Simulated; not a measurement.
Here is the system:

WO3 (ReO3 type, space group No. 221), a = 3.800 Å, b = 3.800 Å, c = 3.800 Å, α = 90.00°, β = 90.00°, γ = 90.00°.

This is the PBEsol-relaxed structure.

Problem. All from PBEsol in a plane-wave PAW code, unless another level is named. Predict the Born charges (a third of the trace).

Solution. W +13.22, O -4.41 e.

Problem. Next, the electronic dielectric constant ε∞ (DFPT)?

Solution. 9.20.

Space group Pm-3m (ReO3 type). The workflow started from a Materials Project entry (that database holds measured and hypothetical structures alike); the Crystallography Open Database copy checked does not list it. COD files the formula under space group No. 2, 14, 62, 129, 130, 191, so this cell is another polymorph or a model. Its standing as an ambient phase is unchecked. Symmetry was held in the PBEsol relaxation. At this level the phase is dynamically unstable (imaginary phonons). The run is not spin-polarised. No Hubbard U is applied. Scalar-relativistic: spin–orbit coupling is off unless named, which matters more the heavier the elements.

Potentials: the earlier of the program's two PAW sets. The files were generated under PBE; for other functionals the program regenerates the frozen cores, and for LDA and PBEsol the local potential too.
